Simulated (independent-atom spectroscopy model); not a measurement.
Calculated thin-foil intensities (RBEB ionisation, xraylib yields and rates) for an ideal detector. Only a fixed set of main lines is modelled (Kα, Kβ; from Sc Lℓ, Lη, Lα, Lβ1-4,6,15, Lγ1-3; from Gd Mα and Mβ, which are rough), and Siegbahn partners within 80 eV are merged at their weighted mean. Lines under 0.5 % are left out. Conditions: 200 keV beam, spectrum up to 20 keV.

Q: Which composition gives this spectrum?

```
energy (keV)  relative intensity
       2.010                30.1
       2.136                 1.3
       3.313               100.0
       3.590                11.6
```

In this model the signal per atom, relative to the largest, is 0.903 for the peak at 2.010, 1.00 for the peak at 3.313.

A. K₄P₃
B. KP
C. K₂P₃
D. K₃P

A: D. Assignments: 2.010 P Kα1,2, 2.136 P Kβ1,3, 3.313 K Kα1,2, 3.590 K Kβ1,3. Intensity over signal per atom gives P 30.1/0.903 ≈ 33, K 100.0/1.00 ≈ 100, in the ratio 1 : 3.
